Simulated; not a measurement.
Input file for the program:

Input:
```yaml
crystal:
  lattice:
    - [0.0, 2.1885725824, 2.1885725824]
    - [2.1885725824, 0.0, 2.1885725824]
    - [2.1885725824, 2.1885725824, 0.0]
  atoms:
    - { symbol: Al, position: [0.0, 0.0, 0.0] }
    - { symbol: N, position: [0.25, 0.25, 0.25] }
kpoints:
  mp_grid: { grid: [11, 11, 11] }
hamiltonian:
  xc: pbesol
  pseudopotentials: { paw: { folder: ./paw }, kind: paw }
scf:
  occupations: { method: fixed }
dielectric: { raman: true }
```

Output (shortened):

```
Pseudopotential: Al, paw, valence charge 3
Pseudopotential: N, paw, valence charge 5
Functional definition: PBEsol
Crystal: 2 atoms, lattice volume = 20.966 Å³
Basis set: ecut = 420 eV, 411 PW (Γ), exchange–correlation on 48×48×48 points (8 copies of the dense FFT grid, shifted against one another)
Bands: 8, of which v1, the nominal top of the filled ones, is band 4 counted from 1 (3 counted from 0)
Symmetry: 24 space group operations
k-points: 216 of 1331 (irreducible under 4 space group operations, time reversal used)
SCF iter   1: F=—  HF=-907.262155 eV  |F-HF|=—  |Δ(HF+E_count)|=         —  Δρ=1.30e-1  dr2=4.36e0  ethr=3.10e-3  ⟨swp⟩=4.0  Hψ=11169  notcnv=0  defer=32
preconditioner: auto → none
SCF iter   2: F=—  HF=-906.132106 eV  |F-HF|=—  |Δ(HF+E_count)|=    1.13e0  Δρ=7.44e-2  dr2=6.97e-1  ethr=3.10e-3  ⟨swp⟩=2.7  Hψ=5358  notcnv=0  defer=287
SCF iter   3: F=—  HF=-905.932334 eV  |F-HF|=—  |Δ(HF+E_count)|=   2.00e-1  Δρ=2.23e-2  dr2=5.33e-2  ethr=3.10e-3  ⟨swp⟩=2.4  Hψ=3684  notcnv=0  defer=395
SCF iter   4: F=—  HF=-905.918181 eV  |F-HF|=—  |Δ(HF+E_count)|=   1.42e-2  Δρ=9.15e-4  dr2=7.27e-5  ethr=6.66e-4  ⟨swp⟩=2.0  Hψ=2454  notcnv=0  defer=430
SCF iter   5: F=—  HF=-905.918152 eV  |F-HF|=—  |Δ(HF+E_count)|=   2.85e-5  Δρ=2.82e-4  dr2=4.53e-6  ethr=9.08e-7  ⟨swp⟩=2.0  Hψ=2533  notcnv=0  defer=410
SCF iter   6: F=—  HF=-905.918151 eV  |F-HF|=—  |Δ(HF+E_count)|=   1.15e-6  Δρ=2.01e-5  dr2=4.61e-8  ethr=5.67e-8  ⟨swp⟩=2.0  Hψ=2592  notcnv=0  defer=16
SCF iter   7: F=—  HF=-905.918151 eV  |F-HF|=—  |Δ(HF+E_count)|=   2.86e-7  Δρ=3.58e-6  dr2=1.27e-9  ethr=5.77e-10  ⟨swp⟩=2.0  Hψ=2344  notcnv=0  defer=12
SCF iter   8: F=-905.918151 eV  HF=-905.918151 eV  |F-HF|=2.39e-12  |Δ(HF+E_count)|=  6.63e-10  Δρ=3.06e-7  dr2=9.07e-12  ethr=1.25e-12  ⟨swp⟩=2.8  Hψ=5612  notcnv=0
SCF 1 converged in 8 iterations: F = -905.918151 eV  dr2 = 9.07e-12
NSCF: frozen V_eff on 6 k-points
DFPT response loops at Γ: preconditioner auto → none (the input reference at scf.mixing.eps_inf says where Resta's filter doesn't serve); β = 0.50 …
── the response to a field inside a basis, on 12×12×12 k-points: an SCF that follows is theirs, and a resumed run solves both again ──
Crystal: 2 atoms, lattice volume = 20.966 Å³
Bands: 5, of which v1, the nominal top of the filled ones, is band 4 counted from 1 (3 counted from 0)
k-points: 182
SCF iter   1: F=—  HF=-905.919173 eV  |F-HF|=—  |Δ(HF+E_count)|=         —  Δρ=3.22e-4  dr2=2.83e-6  ethr=1.00e-1
preconditioner: auto → none
SCF iter   2: F=—  HF=-905.919176 eV  |F-HF|=—  |Δ(HF+E_count)|=   2.52e-6  Δρ=1.57e-4  dr2=8.20e-7  ethr=3.54e-8
SCF iter   3: F=—  HF=-905.919177 eV  |F-HF|=—  |Δ(HF+E_count)|=   1.05e-6  Δρ=5.37e-5  dr2=3.76e-7  ethr=1.03e-8
SCF iter   4: F=—  HF=-905.919177 eV  |F-HF|=—  |Δ(HF+E_count)|=   6.44e-8  Δρ=4.95e-6  dr2=1.40e-9  ethr=4.70e-9
SCF iter   5: F=-905.919177 eV  HF=-905.919177 eV  |F-HF|=6.82e-13  |Δ(HF+E_count)|=   1.02e-9  Δρ=1.03e-7  dr2=5.68e-13  ethr=1.75e-11
SCF 1 converged in 5 iterations: F = -905.919177 eV  dr2 = 5.68e-13
DFPT response loops at Γ: mixed as the last ones told, above
DFPT response loops at Γ: mixed as the last ones told, above
SCF converged after 8 iterations
Free energy (F): -905.918151 eV
Harris-Foulkes:  -905.918151 eV  (|F-HF|=2.39e-12)
Internal energy: -905.918151 eV  (E = F + TS)
E sigma→0 (E₀):  -905.918151 eV
Fermi energy:    6.800020 eV
--- Per-component energies (eV) ---
  E_band       = 14.063048
  E_kinetic    = 155.782586
  E_local      = -208.663217  (includes V_loc(G=0)·N_el)
  E_nonlocal   = 44.902740
  E_hartree    = 76.275751
  E_xc         = -97.916098
  E_vxc        = -106.400201  (∫ρ·V_xc dr)
  E_paw        = -580.364988  (= ΣΔE_a)
  E_vpaw       = -24.111173  (= ΣTr[D̂ρ^β])
  E_aug_tail   = 0.000826  (compensation charges beyond the density's cutoff)
  E_ewald      = -295.982989
  E_core_change = 0.047238  (= ΣΔE_core)
  E_smearing   =  0.000000  (= −TS)
  E_closure    = 0.000000  (closes the sum)
  Σ components = -905.918151   (vs F -905.918151, Δ=0.00e0)
  [band-id]    e_kinetic+e_local+e_nonlocal+2·e_hartree+e_vxc+e_vpaw+e_augmentation_tail = 14.063062   (vs E_band 14.063048, Δ=1.44e-5)
--- Band table (eV; the first three rows and the last of 216) ---
  k-point 0: bands = ["-8.1085", "6.8000", "6.8000", "6.8000", "10.8620", "19.2056", "19.2056", "19.2056"]
  k-point 1: bands = ["-7.9870", "6.1043", "6.7569", "6.7569", "11.4323", "18.8782", "19.3209", "19.3209"]
  k-point 2: bands = ["-7.6377", "4.6782", "6.6460", "6.6460", "12.4599", "18.1682", "19.3319", "19.3319"]
  k-point 215: bands = ["-5.9628", "2.2963", "3.9517", "6.1260", "14.0838", "16.0906", "18.5102", "19.2904"]
--- Dielectric response (ions clamped): 3 representative field directions + reference, inside a basis on a mesh of 1728 k-points (Σ response iterations 18) ---
  ε∞ (high-frequency dielectric tensor):
        4.645770     0.000000     0.000000
        0.000000     4.645770     0.000000
        0.000000     0.000000     4.645770
  Born effective charges Z* (e; rows j = field, columns β = displacement):
    site 0:
         2.54641    0.00000    0.00000
         0.00000    2.54641    0.00000
         0.00000    0.00000    2.54641
    site 1:
        -2.54641    0.00000    0.00000
         0.00000   -2.54641    0.00000
         0.00000    0.00000   -2.54641
  Z* charge neutrality: 5.422e-4 e pre-enforcement
  solved inside a basis spanned on kpoints, on 12×12×12 k-points transformed towards the longest dipole …
  Raman tensors (in the event stream and the table raman_tensors.tsv) …
```

Cost: very roughly 120 core-seconds on shared cores.

Space group F-43m (zinc blende). The cell was relaxed with PBEsol under the symmetry of its start.

Potentials: the earlier of the program's two PAW sets. The files were generated under PBE; for other functionals the program regenerates the frozen cores, and for LDA and PBEsol the local potential too.

The program is a plane-wave DFT code.
